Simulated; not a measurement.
Here is the system:

NaCuO2:
Space group C2/m (No. 12); a = 6.6645 Å, b = 2.7714 Å, c = 6.1219 Å, α = γ = 90.00°, β = 120.29°

| atom | site | symmetry | x | y | z |
|---|---|---|---|---|---|
| Na | 2c | 2/m | 0.5000 | 0.5000 | 0.5000 |
| O | 4i | m | 0.0795 | 0.5000 | 0.2297 |
| Cu | 2a | 2/m | 0.0000 | 0.0000 | 0.0000 |
(The calculation used a cell of 4 atoms; values per cell refer to that cell.)

This is the PBE-relaxed structure.

**Question.** All from plane-wave PAW PBE, unless another level is named. Estimate the band gap.

**Answer.** 0.48 eV (indirect).

**Question.** What about the electron effective mass?

**Answer.** 0.45, 0.69, 3.6 mₑ (principal values).

**Question.** What about the formation energy from the elements (no fitted shifts)?

**Answer.** -0.97 eV/atom.

**Question.** What about the weight of the conduction-edge state by species (Voronoi cells)?

**Answer.** Cu 48 %, O 45 %, Na 7 %.

The workflow started from an entry of the Crystallography Open Database (COD). Whether it is the stable phase at ambient conditions was not checked. The PBE relaxation kept the symmetry of its start; its stability against distortions is not shown here. The run is not spin-polarised. No Hubbard U is applied. The references are the lowest solids computed at this level, not always the standard phases (solids in place of the gases).

Potentials: the later of the program's two PAW sets.
